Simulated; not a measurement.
Relaxed-ion elastic tensor of CaF$_{2}$ in space group Pnma (No. 62; Ca on 4c, F on 4c, F on 4c) in GPa (Voigt order), DFT-r²SCAN with PAW potentials; density 3.52 g/cm³, 12.27 Å³ per atom.

```
 153  50.0  59.6   0.0   0.0   0.0
50.0   129  56.0   0.0   0.0   0.0
59.6  56.0   160   0.0   0.0   0.0
 0.0   0.0   0.0  15.8   0.0   0.0
 0.0   0.0   0.0   0.0  39.5   0.0
 0.0   0.0   0.0   0.0   0.0  49.6
```

**Question.** Is the crystal mechanically stable?

**Answer.** Yes: the smallest eigenvalue of C is 15.8 GPa.

**Question.** Work out the Voigt, Reuss and Hill averages.

**Answer.** K_V = 85.8, K_R = 84.7, K_H = 85.3; G_V = 39.4, G_R = 32.7, G_H = 36.1 GPa.

**Question.** Give Young's modulus, Poisson's ratio, Pugh's ratio and the universal anisotropy index.

**Answer.** E = 9KG/(3K + G) = 94.8 GPa; ν = 0.31; K/G = 2.37 (ductile by the Pugh limit of 1.75); A_U = 5G_V/G_R + K_V/K_R − 6 = 1.02.

**Question.** Estimate the sound speeds and the Debye temperature.

**Answer.** v_l = √((K + 4G/3)/ρ) = 6150 m/s, v_t = √(G/ρ) = 3200 m/s, mean 3580 m/s; Θ = (h/k)(3n/4πV)^(1/3) v_m = 462 K.

**Question.** Solve the Christoffel equation for the three sound speeds along x, y, z.

**Answer.** Eigenvalues of C_ijkl n_j n_l equal ρv². In km/s, slowest first: x 3.35, 3.75, 6.59; y 2.12, 3.75, 6.05; z 2.12, 3.35, 6.73.

**Question.** How much does each axis shrink under pressure?

**Answer.** Linear compressibilities β_i = Σ_j S_ij (j = 1 to 3): x 3.7, y 5.0, z 3.1 per TPa.

The workflow started from a Materials Project entry (that database holds measured and hypothetical structures alike); the Crystallography Open Database copy checked does not list it. It is not the phase usual at ambient conditions (space group No. 225). Symmetry was held in the r²SCAN relaxation; of distortions, only those at the zone centre were tested.

Potentials: the later of the program's two PAW sets.
